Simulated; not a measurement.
A bilayer cut from bulk GaSe (beta-GaS type, space group P6_3/mmc), in the bulk's stacking and in-plane cell, with 15 Å of vacuum. The upper layer (atoms 5 to 8) slides over the lower.

```yaml
crystal:
  lattice:
    - [3.70481, 0.00000, 0.00000]
    - [1.85241, 3.20846, 0.00000]
    - [0.00000, 0.00000, 27.52489]
  atoms:
    - { symbol: Se, position: [0.33333, 0.33333, 0.27184] }
    - { symbol: Ga, position: [0.66667, 0.66667, 0.31482] }
    - { symbol: Ga, position: [0.66667, 0.66667, 0.40253] }
    - { symbol: Se, position: [0.33333, 0.33333, 0.44540] }
    - { symbol: Se, position: [0.66667, 0.66667, 0.55460] }
    - { symbol: Ga, position: [0.33333, 0.33333, 0.59747] }
    - { symbol: Ga, position: [0.33333, 0.33333, 0.68518] }
    - { symbol: Se, position: [0.66667, 0.66667, 0.72816] }
```

In-plane vectors a = (3.705, 0.000) Å, b = (1.852, 3.208) Å, area 11.89 Å². The shift is s times the vector a (length 3.705 Å), so s = 1 restores the start. Atoms relax along the normal only. γ = [E(shift) − E(0)] / area.

All values below come from PBEsol-D3(BJ) (plane waves to 420 eV, PAW, scalar-relativistic). k mesh 10×10×1 (Γ-centred), Fermi-Dirac smearing 0.05 eV. Energies are extrapolated to zero smearing. GaSe was relaxed with its symmetry unable to fall. γ is measured from zero shift.

| s | γ (mJ/m²) |
|---|---|
| 0.000 | 0 |
| 0.083 | 9 |
| 0.167 | 31 |
| 0.250 | 56 |
| 0.333 | 76 |
| 0.417 | 89 |
| 0.500 | 93 |
| 0.583 | 89 |
| 0.667 | 76 |
| 0.750 | 56 |
| 0.833 | 31 |
| 0.917 | 9 |

**Question.** Does γ have a local minimum between the ends of the line, and at which s?

**Answer.** No computed point is one.

**Question.** By a periodic cubic spline through the points, what shear stress does the steepest rise of γ from s = 0 correspond to?

**Answer.** 0.81 GPa. A slope of 1 mJ/m² per Å is 0.01 GPa.

(The slope of γ gives the shear force per area between the displaced halves; near zero shift its curvature is an elastic stiffness.)
